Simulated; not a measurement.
## CsCl-type PaBi

Method: PBE, scalar-relativistic; collinear spin; PAW, 420 eV, 10×10×10 k-mesh, Gaussian smearing of 0.05 eV; PAW files: the program's generated set soft_2.

```
CELL_PARAMETERS angstrom
3.80414 0.00000 0.00000
0.00000 3.80414 0.00000
0.00000 0.00000 3.80414
ATOMIC_POSITIONS crystal
Pa 0.00000 0.00000 0.00000
Bi 0.50000 0.50000 0.50000
```

This is a trial structure: such lanthanide and actinide compounds mostly take the rock-salt structure.

Magnetic state: non-magnetic, site spin moments none.

The cell has space group Pm-3m (read at 0.01 Å). In it the stress is 0.00, 0.00, 0.00, 0.00, 0.00, 0.00 GPa and the largest force component 0.000 eV/Å. Each change below starts from this cell, without further relaxation. Stress is in GPa, positive in compression, in the order xx, yy, zz, yz, xz, xy; energies are counted from the cell above and are free energies with the smearing's entropy, which match forces and stress in a metal.

Task: What happens when atom 2 (Bi) is moved by 0.08 Å along x?

Result: The energy changes by 17.1 meV per cell, and the force on it along the shift is -0.426 eV/Å (−F/u = 5.33 eV/Å²). Stress: 0.05, 0.25, 0.25, 0.00, 0.00, 0.00.
```tsv
atom	Fx (eV/Å)	Fy	Fz
Pa1	0.426	0.000	0.000
Bi2	-0.426	0.000	0.000
```
In a harmonic crystal the energy would rise by −½F·u = ½ × 5.33 × 0.08² eV = 17.1 meV, which matches.

Task: What happens when atom 1 (Pa) is moved by 0.02 Å along z?

Result: The energy changes by 1.1 meV per cell, and the force on it along the shift is -0.107 eV/Å (−F/u = 5.34 eV/Å²). Stress: 0.01, 0.01, 0.00, 0.00, 0.00, 0.00.
| atom | Fx (eV/Å) | Fy | Fz |
| --- | --- | --- | --- |
| Pa1 | 0.000 | 0.000 | -0.107 |
| Bi2 | 0.000 | 0.000 | 0.107 |
In a harmonic crystal the energy would rise by −½F·u = ½ × 5.34 × 0.02² eV = 1.1 meV, which matches.

Task: What stress follows from an engineering strain of 1 % in xx, atoms carried along?

Result: -1.24, -0.66, -0.66, 0.00, 0.00, 0.00 GPa; the energy changes by 2.2 meV per cell.
The change of the stress over the strain gives a clamped-atom stiffness of about 124 GPa for this component, a secant value that lies under the elastic constant in tension and over it in compression, by several per cent for each per cent of strain.
In a harmonic crystal the energy would rise by V(½Cε² − σ₀ε), with σ₀ the stress of the unstrained cell, = 2.1 meV, which matches.

Task: What stress follows from an engineering strain of -1 % in xz, atoms carried along?

Result: 0.00, 0.02, 0.00, 0.00, 0.44, 0.00 GPa; the energy changes by 0.7 meV per cell.
The change of the stress over the strain gives a clamped-atom stiffness of about 44 GPa for this component.

No spin–orbit coupling, a notable omission for heavy elements.

Time and hardware: 5 timed runs behind this (inputs of 2 atoms) needed 45 to 90 s of wall time each (median 56 s), on 2 threads (processor not recorded). The program was a development build.
